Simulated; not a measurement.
Problem. Monolayer CuW$_{2}$ (P6/mmm in the vacuum cell, 3 atoms; Cu with 6 neighbours, W with 6 neighbours) is relaxed with r²SCAN+D4 (plane waves, PAW). What in-plane lattice and thickness result?

Solution. a = 4.419 Å; 0.00 Å between the outermost nuclei.

Electronic character: metallic. Work function: 5.23 eV. Gap with spin–orbit coupling: none.

The layer was typed in or built on a layer type; whether it exists free-standing was not checked. It is flat by the symmetry kept. The r²SCAN+D4 relaxation kept the symmetry of its start; whether a distortion lowers the energy is not shown. The run is not spin-polarised. The pairwise dispersion correction was not fitted to metals. Spin–orbit coupling is left out wherever it is not named.

Potentials: the later of the program's two PAW sets.
